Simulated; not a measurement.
**CaHgBr: settings compared**

Launch command:

```bash
dft run input.yaml --threads 1 --pin off --max-ram 2560MiB --backend cpu --events-out ev --progress --plain --runs-dir out
```

The input file (plane waves):

```yaml
crystal:
  lattice:
    - [4.527272, 0.0, 0.0]
    - [0.0, 4.527272, 0.0]
    - [0.0, 0.0, 7.472811]
  atoms:
    - { symbol: Ca, position: [0.25, 0.25, 0.1911] }
    - { symbol: Ca, position: [0.75, 0.75, 0.8089] }
    - { symbol: Br, position: [0.25, 0.25, 0.6497] }
    - { symbol: Br, position: [0.75, 0.75, 0.3503] }
    - { symbol: Hg, position: [0.75, 0.25, 0.0] }
    - { symbol: Hg, position: [0.25, 0.75, 0.0] }
  symmetry: { tolerance: 0.0003 }
kpoints:
  mp_grid: { grid: [4, 4, 3], shift: [0, 0, 0] }
magnetization:
  spin_polarized: false
scf:
  occupations: { method: fermi_dirac }
hamiltonian:
  pseudopotentials: { kind: paw }
  xc: r2scan
basis:
  ecutwfc: 500
output:
  forces: true
  stress: true
  eigenvalues: true
```

Origin of the cell: a known structure type with other elements, at an estimated volume, so it need not be a known compound.

The smearing width isn't typed, so it takes its default of 0.1 eV.

Output of this run (shortened):

```
SCF iter   1: F=—  HF=-36888.030832 eV  Δρ=6.49e-3  dr2=1.02e-1  dr2_τ=3.25e-2  defer=1
SCF iter   2: F=—  HF=-36888.149258 eV  Δρ=3.37e-3  dr2=2.00e-2  dr2_τ=2.20e-3  defer=7
SCF iter   3: F=—  HF=-36888.153451 eV  Δρ=2.33e-3  dr2=1.02e-2  dr2_τ=7.79e-4  defer=7
SCF iter   4: F=—  HF=-36888.151431 eV  Δρ=7.14e-4  dr2=7.91e-4  dr2_τ=8.02e-5  defer=7
SCF iter   5: F=—  HF=-36888.151528 eV  Δρ=1.98e-4  dr2=6.75e-5  dr2_τ=4.84e-6  defer=5
SCF iter   6: F=—  HF=-36888.151707 eV  Δρ=6.81e-5  dr2=9.62e-6  dr2_τ=5.66e-7  defer=5
SCF iter   7: F=—  HF=-36888.151710 eV  Δρ=2.26e-5  dr2=1.13e-6  dr2_τ=5.11e-8  defer=5
SCF iter   8: F=-36888.151710 eV  HF=-36888.151710 eV  Δρ=5.51e-6  dr2=4.81e-8  dr2_τ=3.82e-9
SCF 1 converged in 8 iterations: F = -36888.151710 eV  dr2 = 4.81e-8
SCF converged after 8 iterations
Free energy (F): -36888.151710 eV
Harris-Foulkes:  -36888.151710 eV  (|F-HF|=1.64e-8)
Internal energy: -36888.055837 eV  (E = F + TS)
E sigma→0 (E₀):  -36888.103774 eV
Entropy (-TS):   -0.095873 eV (-15.979 meV/atom)
Fermi energy:    10.348816 eV
--- Per-component energies (eV) ---
  E_band       = -1301.977024
  E_kinetic    = 2053.889423
  E_local      = -11139.442234  (includes V_loc(G=0)·N_el)
  E_nonlocal   = 410.103955
  E_hartree    = 4788.144616
  E_xc         = -1200.558589
  E_vxc        = -1210.362345  (∫ρ·V_xc dr)
  E_paw        = -26211.739236  (= ΣΔE_a)
  E_vpaw       = -1068.552788  (= ΣTr[D̂ρ^β])
  E_aug_tail   = 0.000726  (compensation charges beyond the density's cutoff)
  E_vtau       = 76.091046  (kinetic-family band-sum trace: ∫τ·v_τ [+ j·A + Jᵃ·Aᵃ] dr)
  E_ewald      = -5587.398924
  E_core_change = -1.055573  (= ΣΔE_core)
  E_smearing   = -0.095873  (= −TS)
  Σ components = -36888.151710   (vs F -36888.151710, Δ=0.00e0)
--- Forces (eV/Å), atoms counted from 1 ---
  atom   1  Ca     0.000000     0.000000     4.552668
  atom   2  Ca     0.000000     0.000000    -4.552668
  atom   3  Br     0.000000     0.000000    -0.668773
  atom   4  Br     0.000000     0.000000     0.668773
  atom   5  Hg     0.000000     0.000000     0.000000
  atom   6  Hg     0.000000     0.000000    -0.000000
  max |Σ_I F_I| component: 4.16e-17 eV/Å
--- Stress (GPa, compression-positive) ---
       12.852917       0.000000       0.000000
        0.000000      12.852917       0.000000
        0.000000       0.000000      13.537954
  P = ⅓ Tr σ = 13.0813 GPa (130.813 kbar)
```

The same input was run again with these changes:

1. `kpoints.mp_grid.grid` [4, 4, 3] → [5, 5, 4]
2. `scf.occupations.method` fermi_dirac → cold; `scf.occupations.width` default → 0.01; `scf.convergence.dr2_threshold` default → 1.0e-11
3. `accuracy` default → low; `basis.xc_grid` default → 1; `scf.mixing.algorithm` default → msr1; `scf.mixing.beta` default → 0.2
4. `scf.n_extra_bands` default → 0; `scf.occupations` { method: fermi_dirac } → { method: fermi_dirac, width: 0.3 }; `scf.max_iter` default → 60

```csv
run,end,SCF iterations,P (GPa),max force component (eV/Å),gap on mesh (eV),moment (μB),ΔE(σ→0) (meV/atom)
base,converged,8,13.08,4.553,none,–,0
1,converged,8,12.98,4.510,none,–,-14.20
2,converged,29,13.26,4.582,none,–,3.44
3,converged,9,13.04,4.554,none,–,0.38
4,input refused,0,–,–,–,–,–
```

Energies are compared only where functional, datasets, charge and starting cell are the same.

Caveats of the base run: no spin-orbit coupling, though heavy elements are present; the k mesh is coarse if the cell is a metal.

The base run took 4.8 s on 1 thread of AMD EPYC 9R45 96-Core Processor (Zen 5), with other jobs on the host, peak memory 0.87 GiB, from the program's own first density.
